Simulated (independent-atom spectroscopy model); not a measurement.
Calculated for a thin film: kinematic factor at the mean atomic weight, Rutherford cross section in the laboratory frame with L'Ecuyer screening, area = atoms × cross section. Energy loss, isotope splitting and nuclear resonances are left out, resolution is ideal, and atoms about as light as the ion give no peak. Conditions: 0.3 MeV ¹H ions, scattering angle 165°.

Problem. Which composition gives this spectrum?

```
energy (keV)  relative intensity
       259.0                10.7
       260.5                12.4
       291.6               100.0
```

In this model the signal per atom, relative to the largest, is 0.0535 for the peak at 259.0, 0.0621 for the peak at 260.5, 1.00 for the peak at 291.6.

A. LaAlSi₂
B. LaAlSi
C. LaAl₂Si₂
D. La₃Al₄Si₆

Solution. C. Assignments: 259.0 Al, 260.5 Si, 291.6 La. Intensity over signal per atom gives Al 10.7/0.0535 ≈ 200, Si 12.4/0.0621 ≈ 200, La 100.0/1.00 ≈ 100, in the ratio 2 : 2 : 1.
